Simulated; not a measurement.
# CaTiO3 (cubic perovskite): scan of one atom of the cell

Relaxed CaTiO₃ (cubic perovskite):

```yaml
crystal:
  lattice:
    - [3.88239, 0.00000, 0.00000]
    - [0.00000, 3.88239, 0.00000]
    - [0.00000, 0.00000, 3.88239]
  atoms:
    - { symbol: Ca, position: [0.00000, 0.00000, 0.00000] }
    - { symbol: Ti, position: [0.50000, 0.50000, 0.50000] }
    - { symbol: O, position: [0.00000, 0.50000, 0.50000] }
    - { symbol: O, position: [0.50000, 0.50000, 0.00000] }
    - { symbol: O, position: [0.50000, 0.00000, 0.50000] }
```

Scan: atom 5 (O, nearest neighbour Ti at 1.941 Å; its periodic images, 3.9 Å or more away, move with it) is displaced along Cartesian [111], direction (0.577, 0.577, 0.577) in Cartesian axes, by s. The other atoms stay.

Level of theory: PBE (plane waves to 420 eV, PAW, scalar-relativistic). k mesh 7×7×7 (Γ-centred), Fermi-Dirac smearing 0.05 eV. E stands for the smeared free energy. Stress and pressure are positive under compression. F∥ is the force on the atom along that direction. F⊥ is the part of the force across the line. CaTiO3 is run without spin polarisation. CaTiO3 was relaxed with its symmetry unable to fall. The PAW data are the program's earlier set. This is a high-temperature form of CaTiO3. ΔE is measured from the undisplaced structure.

```json
[
 {"s (Å)": "-0.390", "ΔE (eV/cell)": "0.520", "|F⊥| (eV/Å)": "2.518", "P (GPa)": "4.70", "F∥ (eV/Å)": "2.853"},
 {"s (Å)": "-0.312", "ΔE (eV/cell)": "0.324", "|F⊥| (eV/Å)": "1.879", "P (GPa)": "3.03", "F∥ (eV/Å)": "2.184"},
 {"s (Å)": "-0.234", "ΔE (eV/cell)": "0.178", "|F⊥| (eV/Å)": "1.319", "P (GPa)": "1.72", "F∥ (eV/Å)": "1.572"},
 {"s (Å)": "-0.156", "ΔE (eV/cell)": "0.078", "|F⊥| (eV/Å)": "0.833", "P (GPa)": "0.77", "F∥ (eV/Å)": "1.012"},
 {"s (Å)": "-0.078", "ΔE (eV/cell)": "0.019", "|F⊥| (eV/Å)": "0.401", "P (GPa)": "0.20", "F∥ (eV/Å)": "0.494"},
 {"s (Å)": "0.000", "ΔE (eV/cell)": "0.000", "|F⊥| (eV/Å)": "0.000", "P (GPa)": "0.00", "F∥ (eV/Å)": "0.000"},
 {"s (Å)": "0.078", "ΔE (eV/cell)": "0.019", "|F⊥| (eV/Å)": "0.401", "P (GPa)": "0.20", "F∥ (eV/Å)": "-0.494"},
 {"s (Å)": "0.156", "ΔE (eV/cell)": "0.078", "|F⊥| (eV/Å)": "0.833", "P (GPa)": "0.77", "F∥ (eV/Å)": "-1.012"},
 {"s (Å)": "0.234", "ΔE (eV/cell)": "0.178", "|F⊥| (eV/Å)": "1.319", "P (GPa)": "1.72", "F∥ (eV/Å)": "-1.572"},
 {"s (Å)": "0.312", "ΔE (eV/cell)": "0.324", "|F⊥| (eV/Å)": "1.879", "P (GPa)": "3.03", "F∥ (eV/Å)": "-2.184"},
 {"s (Å)": "0.390", "ΔE (eV/cell)": "0.520", "|F⊥| (eV/Å)": "2.518", "P (GPa)": "4.70", "F∥ (eV/Å)": "-2.853"}
]
```

Derived quantities:

| Property | Result |
|---|---|
| Energy at s = 0.390 Å | 520 meV/cell |
| Force along the line at s = -0.390 Å | 2.85 eV/Å |
| Symmetry of the curve | even: the same for both signs |
| Shape of the curve | a single well with its minimum at or next to zero displacement |
| Force constant k = d²E/ds² at s = 0 (finite differences) | 6.29 eV/Å² |
| Harmonic estimate at the end of the scan | ½ks² = 478 meV/cell against the computed 520 meV/cell, so the well is stiffer than harmonic there |

The 11 points together took very roughly 2.4 core-minutes.

(A displaced cell: forces are minus the slopes of the energy, force constants its curvatures, and phonons follow from these.)
